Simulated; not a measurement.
The relaxed structure here is a generated cell of SiNi: the first start was made by placing the elements on the sites of a structure type, and the end was not matched to a known phase here, so it may be hypothetical. Known forms of SiNi include space group No. 62.

A relaxed structure of SiNi. Space group P6/mmm (No. 191), AFLOW prototype AB_hP6_191_f_ad (B35, as in CoSn). Method: r2SCAN (plane waves to 500 eV, PAW, scalar-relativistic).

Space group P6/mmm (No. 191); a = 4.805 Å, b = 4.805 Å, c = 3.797 Å, α = 90.00°, β = 90.00°, γ = 120.00°

```json
[
 {"atom": "Ni", "site": "3f", "symmetry": "mmm", "x": "0.0000", "y": "0.5000", "z": "0.0000"},
 {"atom": "Si", "site": "1a", "symmetry": "6/mmm", "x": "0.0000", "y": "0.0000", "z": "0.0000"},
 {"atom": "Si", "site": "2d", "symmetry": "-6m2", "x": "0.3333", "y": "0.6667", "z": "0.5000"}
]
```

```json
{
 "volume_per_atom": "12.65 Å³",
 "band_gap": "no gap (metallic)",
 "Density of states at the Fermi level": "about 0.39 states/eV/atom (0.05 eV Fermi–Dirac broadening, 11×11×12 k-mesh)",
 "magnetic_moment": "net 0.06 μB/atom, ferromagnetic",
 "shortest_distances": "Ni–Si 2.35 Å; Ni–Ni 2.40 Å; Si–Si 2.77 Å",
 "k-mesh": "11×11×12"
}
```

Spin state reached: ferromagnetic (net 0.06 μB/atom), from parallel starting moments; the non-magnetic state and other spin orders were not run from this start. The moment left is tiny and unusual, with less on each Ni (0.04 μB) than on the Si at 1a (0.09 μB), so it is no evidence that this phase is a ferromagnet. r2SCAN tends to overstate moments in metals.

The run could not lose the symmetry of its start, so the end can be a saddle point.

All atoms sit on sites fixed by symmetry, so only the cell could relax.
